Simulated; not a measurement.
An input:

Input:
```yaml
crystal:
  lattice:
    - [5.0812606432, 0.0, 0.0]
    - [0.0, 5.0812606432, 0.0]
    - [0.0, 0.0, 3.4404889811]
  atoms:
    - { symbol: Pb, position: [0.0, 0.0, 0.0] }
    - { symbol: Pb, position: [0.5, 0.5, 0.5] }
    - { symbol: O, position: [0.3080381266, 0.3080381266, 0.0] }
    - { symbol: O, position: [0.1919618734, 0.8080381266, 0.5] }
    - { symbol: O, position: [0.6919618734, 0.6919618734, 0.0] }
    - { symbol: O, position: [0.8080381266, 0.1919618734, 0.5] }
kpoints:
  mp_grid: { grid: [6, 6, 8] }
basis: { xc_grid: 2 }
hamiltonian:
  xc: pbe
  pseudopotentials: { kind: paw }
scf:
  occupations: { method: gaussian, width: 0.01 }
relax:
  f_tol: 0.01
  max_steps: 60
  cell: { stress_tol: 0.015 }
output: { eigenvalues: true }
```

How many symmetry operations and irreducible k-points will the run report?

16 operations, 50 of 288 k-points.

With a cutoff of 420 eV, how many plane waves at Γ?

1747.

It took roughly 23 core-seconds on shared server cores.

Space group P4_2/mnm (rutile). Symmetry was held in the PBE relaxation. Scalar-relativistic: spin–orbit coupling is off unless named, which matters more the heavier the elements.

Potentials: the later of the program's two PAW sets.

The program is a plane-wave DFT code.
